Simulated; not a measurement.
**PaTe in the CrB-type structure**

Level of theory: DFT, PBE+U (U_eff = 2 eV on Pa 5f), scalar-relativistic, collinear spin; plane waves to 420 eV with PAW datasets, 8×8×6 k-mesh, Gaussian smearing of 0.05 eV; PAW files: the program's generated set soft_2.

```
CELL_PARAMETERS angstrom
1.90160 -5.82726 0.00000
1.90160 5.82726 0.00000
0.00000 0.00000 5.20983
ATOMIC_POSITIONS crystal
Pa 0.87373 0.12627 0.25000
Pa 0.12627 0.87373 0.75000
Te 0.60249 0.39751 0.25000
Te 0.39751 0.60249 0.75000
```

This is a trial structure: such lanthanide and actinide compounds mostly take the rock-salt structure.

Magnetic state: ferromagnetic, site spin moments Pa 1.06 μB.

Path: Γ–Y–C0 | Σ0–Γ–Z–A0 | E0–T–Y | Γ–S–R–Z–T, with Γ = (0.000, 0.000, 0.000), Y = (-0.500, 0.500, 0.000), C0 = (-0.277, 0.723, 0.000), Σ0 = (0.277, 0.277, 0.000), Z = (0.000, 0.000, 0.500), A0 = (0.277, 0.277, 0.500), E0 = (-0.277, 0.723, 0.500), T = (-0.500, 0.500, 0.500), S = (0.000, 0.500, 0.000), R = (0.000, 0.500, 0.500) in reciprocal vectors of the calculation's cell.

Levels between -3 and 5 eV from the Fermi level at the path's named points:
```tsv
point	spin	below E_F (eV)	above E_F (eV)
Γ	up	-2.30 -2.18 -1.79 -1.69 -1.34 -1.26 -1.18 -1.17	0.43 0.47 0.87 0.92 0.98 1.05 1.05 1.18 1.46 1.51 1.57 1.68 1.71 1.81 2.04 2.31 2.98 3.74 3.92 4.28 4.30
Γ	down	-2.21 -2.11 -1.70 -1.31 -1.17 -1.00	0.80 0.84 1.31 1.33 1.33 1.47 1.49 1.53 1.64 1.70 1.86 2.00 2.04 2.05 2.35 2.48 2.61 2.70 3.15 4.08 4.16 4.69 4.87
Y	up	-2.54 -1.99 -1.97 -1.53 -1.39 -0.95 -0.83	0.14 0.32 0.51 0.63 0.89 0.94 1.00 1.01 1.16 1.18 1.27 1.29 1.80 2.00 2.21 2.48 2.60 2.83 2.85 3.33
Y	down	-2.44 -1.92 -1.83 -1.47 -0.69	0.52 0.68 0.85 1.09 1.32 1.32 1.46 1.49 1.56 1.60 1.70 1.84 1.93 2.00 2.47 2.50 2.51 2.85 2.99 3.03 3.22 3.81
C0 and Σ0	up	-2.75 -1.66 -1.23 -0.47 -0.18 -0.12	0.52 0.65 0.97 1.01 1.08 1.12 1.30 1.36 1.38 1.41 1.53 1.55 2.63 3.73 4.19 4.42 4.77
C0 and Σ0	down	-2.67 -0.12	0.10 0.16 1.12 1.18 1.27 1.33 1.38 1.56 1.70 1.70 1.75 1.79 1.89 1.91 2.04 2.06 3.33 3.89 4.35 4.92 4.94
Z	up	-2.70 -2.70 -1.18 -1.18 -0.77 -0.77	0.27 0.27 0.65 0.65 0.99 0.99 0.99 0.99 1.06 1.06 1.11 1.11 2.42 2.42 3.21 3.21 3.22 3.22
Z	down	-2.56 -2.56 -0.59 -0.59	0.61 0.61 1.11 1.11 1.32 1.32 1.35 1.35 1.47 1.47 1.54 1.54 2.29 2.29 2.64 2.64 3.55 3.55 3.71 3.71
A0 and E0	up	-2.54 -2.54 -1.22 -1.22 -1.05 -1.05	0.32 0.32 0.59 0.59 0.74 0.74 1.17 1.17 1.32 1.32 1.44 1.44 1.76 1.76 2.03 2.03 3.29 3.29
A0 and E0	down	-2.40 -2.40 -0.92 -0.92	0.52 0.52 1.11 1.11 1.21 1.21 1.62 1.62 1.69 1.69 1.79 1.79 1.99 1.99 2.11 2.11 2.54 2.54 3.77 3.77
T	up	-2.44 -2.44 -1.19 -1.19 -0.78 -0.78	0.24 0.24 0.57 0.57 0.97 0.97 0.98 0.98 1.17 1.17 1.35 1.35 1.98 1.98 3.00 3.00 4.66 4.66 4.71 4.71
T	down	-2.31 -2.31 -0.59 -0.59	0.62 0.62 0.92 0.92 1.32 1.32 1.37 1.37 1.65 1.65 1.75 1.75 1.87 1.87 2.88 2.88 3.40 3.40 4.74 4.74
S	up	-2.45 -1.63 -1.26 -0.27 -0.10	0.19 0.56 0.66 0.97 1.02 1.02 1.12 1.32 1.36 1.38 1.47 1.48 1.92 2.62 2.95 3.44 4.93
S	down	-2.38	0.08 0.23 0.55 0.95 1.17 1.27 1.42 1.43 1.50 1.61 1.72 1.74 1.82 1.84 1.85 2.16 2.26 3.27 3.47 3.69
R	up	-2.73 -2.73 -1.13 -1.13 -0.63 -0.63	0.23 0.23 0.60 0.60 0.71 0.71 1.20 1.20 1.31 1.31 1.43 1.43 1.77 1.77 2.04 2.04 2.87 2.87 4.87 4.87
R	down	-2.61 -2.61 -0.36 -0.36	0.44 0.44 1.09 1.09 1.23 1.23 1.62 1.62 1.68 1.68 1.75 1.75 1.95 1.95 2.12 2.12 2.64 2.64 3.19 3.19
```

Problem. By these bands, is it a metal or an insulator, and if it has a gap, where are the band edges on this path?

Solution. A metal: bands cross the Fermi level.

Open d and f shells can converge to several self-consistent states; this is the one that the run reached. No spin–orbit coupling, a notable omission for heavy elements. Site moments are of spin, integrated over atomic spheres. No antiparallel order was tried.

Timing: the run behind this (4 atoms in its input, 2 SCF iterations) took 2 min of wall time on 2 threads of Arm Neoverse V2, with a peak memory of 2.3 GiB. Launch command: `dft run input.yaml --threads 2 --pin off --max-ram 3072MiB --backend cpu --events-out ev --progress --plain --runs-dir out`. The host was shared, so the time is rough. The program was a development build.
